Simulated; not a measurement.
PbF2:
```
PbF2
1.0
    0.00000     2.96076     2.96076
    2.96076     0.00000     2.96076
    2.96076     2.96076     0.00000
Pb F
1 2
Direct
  0.00000   0.00000   0.00000
  0.25000   0.25000   0.25000
  0.75000   0.75000   0.75000
```

This is the r²SCAN-relaxed structure.

Question: All from r²SCAN (plane waves, PAW), unless another level is named. Predict the Bader charges.

Answer: Pb +1.62, F -0.81 e.

Question: Predict the electronic dielectric constant ε∞ (DFPT).

Answer: 3.18.

Question: And the static dielectric constant ε0 (ions relaxed, cell fixed)?

Answer: 30.8.

Question: What about the Born charges (a third of the trace)?

Answer: Pb +3.22, F -1.61 e.

Space group Fm-3m (fluorite). The r²SCAN relaxation kept the symmetry of its start; phonons on a q-mesh show no instability. Scalar-relativistic: spin–orbit coupling is off unless named, which matters more the heavier the elements.

Potentials: the later of the program's two PAW sets.
